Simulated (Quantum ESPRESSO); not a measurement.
CsGeBr3, space group Pm-3m (No. 221):

```xyz
5
Lattice="5.5333 0.0000 0.0000 0.0000 5.5333 0.0000 0.0000 0.0000 5.5333" Properties=species:S:1:pos:R:3 pbc="T T T"
Cs     0.0000     0.0000     0.0000
Ge     2.7667     2.7667     2.7667
Br     2.7667     2.7667     0.0000
Br     0.0000     2.7667     2.7667
Br     2.7667     0.0000     2.7667
```
The cell comes from the Materials Project (a computed structure). It is CsGeBr3 in Pm-3m; whether this form has been observed was not checked. Stability against distortions was not tested.

```csv
site,Wyckoff letter,site symmetry
Cs,a,m-3m
Ge,b,m-3m
Br,c,4/mmm
```

Cores are frozen. Against all-electron runs on small test molecules, this scheme's |Vzz| missed by −5 % on Br.

### Question
Where does symmetry force the field gradient to vanish or to be axial, and what does a PBE PAW density (pw.x of a modified build of Quantum ESPRESSO, JTH datasets) with the all-electron reconstruction of Petrilli and co-workers give?

### Answer
| site | by symmetry | Vzz (a.u.) | η_Q |
|---|---|---|---|
| Cs | vanishes (cubic site) | 0 | – |
| Ge | vanishes (cubic site) | 0 | – |
| Br | axial, η = 0 (an axis of order 3 or more) | 2.815 | 0.00 |
